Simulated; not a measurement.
Ca$_{3}$Si$_{4}$Ir$_{4}$ in space group I-43m (No. 217; Si on 8c, Ir on 8c, Ca on 6b) at seven volumes, r²SCAN in a plane-wave PAW code, atoms relaxed at each in a fixed cubic cell. One row is withheld.

```tsv
V (Å³/atom)	P (GPa)
16.907	16.75
17.464	10.23
18.021	?
18.579	0.00
19.136	-3.98
19.694	-7.34
20.251	-10.18
```

Fit the shown pressures and predict the withheld one.

Third-order Birch–Murnaghan: P = (3/2)B₀(x^(7/2) − x^(5/2))[1 + (3/4)(B′ − 4)(x − 1)] with x = (V₀/V)^(2/3). Least squares on the six rows gives V₀ = 18.579 Å³/atom, B₀ = 143.5 GPa, B′ = 4.52. At V = 18.021, x = 1.0205 and P = 4.69 GPa. The run itself gave 4.70 GPa.

The workflow started from an entry of the Crystallography Open Database (COD). Whether it is the stable phase at ambient conditions was not checked. The r²SCAN relaxation kept the symmetry of its start; its stability against distortions is not shown here. The run is not spin-polarised. Scalar-relativistic: spin–orbit coupling is off unless named, which matters more the heavier the elements.

Potentials: the later of the program's two PAW sets.
